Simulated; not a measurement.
Input:

LaN:
```xyz
2
Lattice="0.0000 2.7733 2.7733 2.7733 0.0000 2.7733 2.7733 2.7733 0.0000" Properties=species:S:1:pos:R:3 pbc="T T T"
N      1.3866     1.3866     1.3866
La     0.0000     0.0000     0.0000
```

This is the PBEsol-relaxed structure.

Problem. All from PBEsol (plane waves, PAW), unless another level is named. Give the highest zone-centre frequency (without LO–TO term).

Solution. 343 cm^-1.

Problem. What about the vibrational entropy at 300 K?

Solution. 28.5 J/(K·mol of atoms).

Problem. Give the Young's modulus.

Solution. 52.2 GPa.

Space group F-43m (zinc blende). The start of the workflow was typed in or built on a structure type; neither database checked (COD, Materials Project) lists it. COD files the formula under space group No. 225, so this cell is another polymorph or a model. Its standing as an ambient phase is unchecked. The PBEsol relaxation kept the symmetry of its start; phonons on a q-mesh show no instability. Spin–orbit coupling is left out wherever it is not named.

Potentials: the earlier of the program's two PAW sets. The files were generated under PBE; for other functionals the program regenerates the frozen cores, and for LDA and PBEsol the local potential too.
